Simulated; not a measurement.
## Al2Rh: balancing the decomposition

All numbers below come from an electronic-structure code, DFT PBE, scalar-relativistic, plane waves, PAW. All cells share a 420 eV cutoff and Γ-centred k meshes spaced at most about 0.3 Å⁻¹ (about 0.25 or finer for metals, 2π included). No spin polarisation.

Energies over the elements count from the elements' standard structures at the same level, with no fitted energy shifts.

These are static total energies at zero pressure.

A trial structure of Al2Rh (reached from: MgF2 type (P4_2/mnm); relaxed: space group P4_2/mnm (No. 136), a = 6.276 Å, c = 2.880 Å) has a formation energy of -0.427 eV/atom. At its composition the lowest mixture among the elements and 4 reference phases computed alike (others may be missing) consists of these:

```tsv
phase	source	ΔE_f (eV/atom)
AlRh (Pm-3m)	Materials Project	-1.076
Al5Rh2 (P6_3/mmc)	Materials Project	-0.733
```

Q: Write the balanced decomposition and find its energy per atom, per formula unit and per mole of formula units.

A: Balancing Al and Rh gives 3 Al2Rh → AlRh + Al5Rh2. The left side holds 9 atoms, and the products take 2/9 (AlRh) and 7/9 (Al5Rh2) of them. The mixture therefore lies at 2/9 × (-1.076) + 7/9 × (-0.733) = -0.809 eV/atom. The reaction energy is -0.809 − (-0.427) = -0.382 eV/atom. Times 3 atoms that is -1.146 eV per Al2Rh, and times 96.485 it is -111 kJ per mole of Al2Rh. Decomposition is downhill, so the trial structure is unstable against this mixture.
